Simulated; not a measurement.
## Property card for CoPdO$_{2}$

CoPdO$_{2}$:
```
CoPdO2
1.0
    1.40700     0.81233     5.88052
   -1.40700     0.81233     5.88052
    0.00000    -1.62466     5.88052
Co Pd O
1 1 2
Direct
  0.50000   0.50000   0.50000
  0.00000   0.00000   0.00000
  0.88741   0.88741   0.88741
  0.11259   0.11259   0.11259
```

Space group R-3m (No. 166); conventional cell a = 2.8140 Å, b = 2.8140 Å, c = 17.6416 Å, α = 90.00°, β = 90.00°, γ = 120.00°.

Method: DFT-PBEsol with PAW potentials. The cell and atoms are relaxed at this level. Other levels are named where they apply.

### Cell and energy

```json
{
 "volume_per_atom": "10.08 Å³",
 "density": "8.13 g/cm³",
 "Formation energy from the elements (no fitted shifts)": "-0.87 eV/atom"
}
```

### Electronic structure

```json
{
 "electronic_character": "metallic (no gap)",
 "Density of states at the Fermi level": "0.16 states/eV per atom (mean over ±0.08 eV)",
 "Gap with spin–orbit coupling": "none (metallic)"
}
```

### Magnetism

```json
{
  "magnetic_order": "non-magnetic (starting moments vanished)"
}
```

### Mechanics

```json
{
  "Bulk modulus (Birch–Murnaghan fit)": "224 GPa",
  "Pressure derivative B′": "4.6"
}
```

### Phonons

```json
{
 "highest_zone_centre_frequency": "684 cm^-1",
 "zone_centre_stability": "no imaginary mode at Γ"
}
```

The cell was relaxed with PBEsol under the symmetry of its start. The workflow began spin-polarised and lost its moments. No Hubbard U is applied. The compound may be a true metal, but semilocal functionals without U, or a wrong spin order, can also close a gap. As this level gives no gap, phonon frequencies hold no LO–TO term and depend on the k-mesh and smearing (Fermi–Dirac, 0.1 eV here). The references are the lowest solids computed at this level, not always the standard phases (solids in place of the gases). Spin–orbit coupling is left out wherever it is not named.

Potentials: the earlier of the program's two PAW sets. The files were generated under PBE; for other functionals the program regenerates the frozen cores, and for LDA and PBEsol the local potential too.
